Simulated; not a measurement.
Here is the system:

NaCuO2 (space group C2/m)

Space group C2/m (No. 12); a = 6.3883 Å, b = 2.7293 Å, c = 6.0769 Å, α = γ = 90.00°, β = 120.75°

```tsv
atom	site	symmetry	x	y	z
Na	2c	2/m	0.5000	0.5000	0.5000
Cu	2a	2/m	0.0000	0.0000	0.0000
O	4i	m	0.0681	0.5000	0.2270
```
(The calculation used a cell of 4 atoms; values per cell refer to that cell.)

The volume is varied about the relaxed value V₀ at fixed cell shape. The atoms relax within the cell's symmetry.

All values below come from r2SCAN (plane waves to 500 eV, PAW, scalar-relativistic). k mesh 13×13×7 (Γ-centred), Fermi-Dirac smearing 0.05 eV. The energy includes the smearing's −TS. Stress and pressure are positive under compression. With the shape held, the modulus is that of even scaling; a crystal free to change shape is softer. NaCuO2 is run without spin polarisation and with no Hubbard U. NaCuO2 was relaxed with its symmetry unable to fall. ΔE is measured from the relaxed starting cell.

The scan covers V/V₀ from 0.840 to 1.160 in 9 points.

### Question
What is ΔE at V/V₀ = 1.160?

### Answer
63.6 meV/atom.

### Question
What pressure does the cell carry at V/V₀ = 0.840?

### Answer
24.4 GPa.

### Question
What is ΔE at V/V₀ = 0.840?

### Answer
117.6 meV/atom.

(A scan under strain: stresses follow from slopes of the energy per volume, elastic moduli from its curvatures.)
